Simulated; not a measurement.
Given:

LaGe$_{2}$Ru$_{2}$:
```xyz
5
Lattice="-2.1626 2.1626 5.0964 2.1626 -2.1626 5.0964 2.1626 2.1626 -5.0964" Properties=species:S:1:pos:R:3 pbc="T T T"
La     0.0000     0.0000     0.0000
Ge     0.0000     0.0000     6.4804
Ge     0.0000     0.0000     3.7124
Ru     2.1626     0.0000     2.5482
Ru     0.0000     2.1626     2.5482
```

This is the PBE-relaxed structure.

Question: All from DFT-PBE with PAW potentials, unless another level is named. Predict the electronic character.

Answer: metallic (no gap).

Question: Next, the formation energy from the elements (no fitted shifts)?

Answer: -0.66 eV/atom.

Question: Next, the density of states at the Fermi level?

Answer: 0.42 states/eV per atom (mean over ±0.08 eV).

Space group I4/mmm. The workflow started from a Materials Project entry (that database holds measured and hypothetical structures alike); the Crystallography Open Database copy checked does not list it. Its standing as an ambient phase is unchecked. The cell was relaxed with PBE under the symmetry of its start; whether a distortion lowers the energy is not shown. The run is not spin-polarised. The references are the lowest solids computed at this level, not always the standard phases. Scalar-relativistic: spin–orbit coupling is off unless named, which matters more the heavier the elements.

Potentials: the later of the program's two PAW sets.
